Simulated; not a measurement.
# ¹⁷O NMR of the central transition in Na2ScPCO7

Cell: a Materials Project structure (computed, not necessarily an observed phase).

Space group P2_1/m (No. 11); a = 5.1891, b = 6.6715, c = 9.0022 Å, β = 90.03°.

| site | Wyckoff | site symmetry | x | y | z |
| --- | --- | --- | --- | --- | --- |
| Na | 4f | 1 | 0.2386 | 0.0036 | 0.7785 |
| Sc | 2e | m | 0.7876 | 0.7500 | 0.6393 |
| P | 2e | m | 0.7090 | 0.2500 | 0.5761 |
| C | 2e | m | 0.7281 | 0.7500 | 0.9224 |
| O11 | 2e | m | 0.3094 | 0.2500 | 0.9405 |
| O12 | 2e | m | 0.9560 | 0.7500 | 0.8609 |
| O13 | 2e | m | 0.5377 | 0.7500 | 0.8250 |
| O14 | 4f | 1 | 0.8007 | 0.4379 | 0.6571 |
| O16 | 2e | m | 0.1810 | 0.7500 | 0.5836 |
| O17 | 2e | m | 0.4108 | 0.2500 | 0.5648 |

One atom of each set is listed.

The numbers come from a DFT calculation (r2SCAN, plane waves and PAW, scalar-relativistic, 500 eV cutoff, Γ-centred 4×3×3 k-points, Fermi–Dirac smearing 0.02 eV).

¹⁷O has I = 5/2 and Q = -25.58 mb (Pyykkö 2018); at 35.2 T its Larmor frequency is ν₀ = 203.3 MHz. Only the quadrupole interaction is simulated: positions count from each site's isotropic chemical shift, and J coupling is left out, as are shift anisotropy and dipolar coupling, which fast spinning averages.

Problem. What does the ¹⁷O spectrum (fast magic-angle spinning) show for each site?

Solution. 

```tsv
site	first shell	C_Q (MHz)	η	P_Q (MHz)	δ_QIS (ppm)	breadth (kHz)
O11	1 C at 1.25 Å, 2 Na at 2.23 Å	8.07	0.74	8.77	-11.2	5.20
O12	1 C at 1.31 Å, 1 Sc at 2.18 Å, 2 Na at 2.36 Å	-7.15	0.65	7.63	-8.45	3.96
O13	1 C at 1.32 Å, 1 Sc at 2.12 Å, 2 Na at 2.33 Å	-7.26	0.51	7.56	-8.30	3.92
O14	1 P at 1.53 Å, 1 Sc at 2.09 Å, angle 141°; also 2 Na at 2.55–3.14 Å	-5.29	0.17	5.31	-4.10	1.87
O16	1 P at 1.55 Å, 1 Sc at 2.10 Å, angle 125°; also 2 Na at 2.46 Å, 1 Sc at 3.19 Å	-5.17	0.29	5.24	-3.99	1.86
O17	1 P at 1.55 Å, 1 Sc at 2.11 Å, angle 123°; also 2 Na at 2.68 Å	-5.13	0.21	5.17	-3.88	1.78
```

δ_QIS = −(ν_Q²/30ν₀²)[I(I+1) − 3/4](1 + η²/3) × 10⁶ ppm with ν_Q = 3|C_Q|/[2I(2I−1)]; it falls as 1/B₀² in ppm, and the breadth as 1/B₀ in kHz.

At O14, O16 and O17 V_zz points along the shorter of its two bonds, to P (within 6°) in each case. At O12 and O13 V_zz points along its shortest bond, to C (within 6°) in each case. 

The largest force is 0.4 eV/Å, so the atoms aren't at the calculated equilibrium and relaxing them would move these values.

Run time: the run behind this (24 atoms in its input) needed 1.7 min on one thread of Intel Xeon Platinum 8175M (Skylake/Cascade Lake). The command was `dft run input.yaml --threads 1 --pin off --max-ram 2560MiB --backend cpu --events-out ev --progress --plain --runs-dir out`. The host was shared, and the program was a development build.
